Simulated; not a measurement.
FeS$_{2}$:
```cif
data_Fe2S4
_chemical_formula_sum 'Fe2 S4'
_space_group_name_H-M_alt 'Pnnm'
_space_group_IT_number 58
_space_group_name_Hall '-P 2 2n'
_cell_length_a 4.43877
_cell_length_b 5.40953
_cell_length_c 3.38957
_cell_angle_alpha 90.000
_cell_angle_beta 90.000
_cell_angle_gamma 90.000
loop_
_space_group_symop_operation_xyz
  'x, y, z'
  '-x, -y, -z'
  '-x, -y, z'
  'x, y, -z'
  'x+1/2, -y+1/2, -z+1/2'
  '-x+1/2, y+1/2, z+1/2'
  '-x+1/2, y+1/2, -z+1/2'
  'x+1/2, -y+1/2, z+1/2'
loop_
_atom_site_label
_atom_site_type_symbol
_atom_site_symmetry_multiplicity
_atom_site_Wyckoff_symbol
_atom_site_fract_x
_atom_site_fract_y
_atom_site_fract_z
_atom_site_occupancy
Fe1 Fe 2 a 0.00000 0.00000 0.00000 1
S1 S 4 g 0.20626 0.37517 0.00000 1
```

Relaxed at zero pressure with the unnamed program at the PBE level (PAW).

Problem. The volume is raised by 6 % and shape and atoms relax at that volume. What pressure results, and how do the axes share the change?

Solution. -7.6 GPa; a 2.2 %, b 1.8 %, c 1.9 %; the energy rises by 20 meV/atom.

Problem. Give the new structure.

Solution. 
Space group Pnnm (No. 58); a = 4.535 Å, b = 5.509 Å, c = 3.453 Å, α = β = γ = 90.00°

```json
[
 {"atom": "Fe", "site": "2a", "symmetry": "..2/m", "x": "0.0000", "y": "0.0000", "z": "0.0000"},
 {"atom": "S", "site": "4g", "symmetry": "..m", "x": "0.2081", "y": "0.3749", "z": "0.0000"}
]
```

The phase is kept; no other phase was compared at this pressure.

Symmetry was held in the PBE relaxation. The workflow began spin-polarised and lost its moments.

Potentials: the later of the program's two PAW sets.
